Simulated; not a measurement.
A starting guess for ZnS:

```yaml
crystal:
  lattice:
    - [3.69932, 0.00000, 0.00000]
    - [-1.84966, 3.20371, 0.00000]
    - [0.00000, 0.00000, 5.15595]
  atoms:
    - { symbol: Zn, position: [0.00000, 0.00000, 0.00000] }
    - { symbol: Zn, position: [0.00000, 0.00000, 0.50000] }
    - { symbol: S, position: [0.33333, 0.66667, 0.25000] }
    - { symbol: S, position: [0.66667, 0.33333, 0.75000] }
```

What pressure does DFT-PBEsol with PAW potentials find here?

6.1 GPa.

Cell and atoms are relaxed under the start's symmetry. What changes?

The volume grows by 4.8 % and the energy changes by -99 meV/atom; space group P6_3/mmc. Structure at the end of this first relaxation, on a coarse k-mesh:
```yaml
crystal:
  lattice:
    - [3.56541, 0.00000, 0.00000]
    - [-1.78271, 3.08774, 0.00000]
    - [0.00000, 0.00000, 5.81432]
  atoms:
    - { symbol: Zn, position: [0.00000, 0.00000, 0.00000] }
    - { symbol: Zn, position: [0.00000, 0.00000, 0.50000] }
    - { symbol: S, position: [0.33333, 0.66667, 0.25000] }
    - { symbol: S, position: [0.66667, 0.33333, 0.75000] }
```

A made-up cell: these elements were put on the sites of a structure type; neither database checked (COD, Materials Project) lists it. It is not the phase usual at ambient conditions (space group No. 186, 216). The PBEsol (later HSE06) relaxation kept the symmetry of its start; whether a distortion lowers the energy is not shown.

Potentials: the later of the program's two PAW sets.
